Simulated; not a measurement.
An input:

Input:
```yaml
crystal:
  lattice:
    - [2.0531794892, 1.1854037308, 12.1728417613]
    - [-2.0531794892, 1.1854037308, 12.1728417613]
    - [0.0, -2.3708074615, 12.1728417613]
  atoms:
    - { symbol: Sn, position: [0.6352532695, 0.6352532695, 0.6352532695] }
    - { symbol: Sn, position: [0.3647467305, 0.3647467305, 0.3647467305] }
    - { symbol: Sn, position: [0.7891579078, 0.7891579078, 0.7891579078] }
    - { symbol: Sn, position: [0.2108420922, 0.2108420922, 0.2108420922] }
    - { symbol: As, position: [0.0701184825, 0.0701184825, 0.0701184825] }
    - { symbol: As, position: [0.9298815175, 0.9298815175, 0.9298815175] }
    - { symbol: As, position: [0.5, 0.5, 0.5] }
kpoints:
  mp_grid: { grid: [12, 12, 12] }
  band_path:
    path:
      - [[0.0, 0.0, 0.0], [0.5, 0.5, 0.5], [0.8270112915, 0.1729887085, 0.5]]  # Γ-T-H_2
      - [[0.5, -0.1729887085, 0.1729887085], [0.5, 0.0, 0.0], [0.0, 0.0, 0.0], [0.3364943543, -0.3364943543, 0.0]]  # H_0-L-Γ-S_0
      - [[0.6635056457, 0.0, 0.3364943543], [0.5, 0.0, 0.5], [0.0, 0.0, 0.0]]  # S_2-F-Γ
    npoints: 16
hamiltonian:
  xc: r2scan
  pseudopotentials: { paw: { folder: ./paw }, kind: paw }
scf:
  n_extra_bands: 14
  convergence: { dr2_threshold: 0.0000000001 }
  occupations: { method: gaussian, width: 0.05 }
checkpoint: { write: metal.run }
output:
  forces: true
  stress: true
  eigenvalues: true
  cutoff_correction: 700 eV
  dos:
    e_range: [-15.0, 12.0]
    de: 0.05
    nscf_kmesh: { grid: [18, 18, 18] }
    projected: { site_lists: { cell: [As, Sn] } }
```

Question: How many symmetry operations and irreducible k-points will the run report?

Answer: 12 operations, 189 of 1728 k-points.

Question: With a cutoff of 500 eV, how many plane waves at Γ?

Answer: 4521.

It took very roughly 17 core-minutes on shared server cores.

Space group R-3m. The first step of the workflow began from a Materials Project structure, measured or hypothetical; the Crystallography Open Database files this formula in space group No. 166, but the cells were not matched. Its standing as an ambient phase is unchecked. Symmetry was held in the r²SCAN relaxation; whether a distortion lowers the energy is not shown. Spin–orbit coupling is left out wherever it is not named.

Potentials: the earlier of the program's two PAW sets. The files were generated under PBE; for other functionals the program regenerates the frozen cores, and for LDA and PBEsol the local potential too.

The program is a plane-wave DFT code.
